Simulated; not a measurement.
Input:

LaGe2Ru2:
```
CELL_PARAMETERS angstrom
     -2.16261     2.16261     5.09643
      2.16261    -2.16261     5.09643
      2.16261     2.16261    -5.09643
ATOMIC_POSITIONS crystal
  La 0.00000 0.00000 0.00000
  Ge 0.63578 0.63578 0.00000
  Ge 0.36422 0.36422 0.00000
  Ru 0.25000 0.75000 0.50000
  Ru 0.75000 0.25000 0.50000
```

This is the PBE-relaxed structure.

Problem. All from PBE (plane waves, PAW), unless another level is named. Give the formation energy from the elements (no fitted shifts).

Solution. -0.66 eV/atom.

Problem. Give the density of states at the Fermi level.

Solution. 0.42 states/eV per atom (mean over ±0.08 eV).

Problem. Next, the gap with spin–orbit coupling?

Solution. none (metallic).

Space group I4/mmm. The first step of the workflow began from a Materials Project structure, measured or hypothetical; the Crystallography Open Database copy checked does not list it. Whether it is the stable phase at ambient conditions was not checked. The PBE relaxation kept the symmetry of its start; of distortions, only those at the zone centre were tested. No spin polarisation was allowed. The references are the lowest solids computed at this level, not always the standard phases. Scalar-relativistic: spin–orbit coupling is off unless named, which matters more the heavier the elements.

Potentials: the later of the program's two PAW sets.
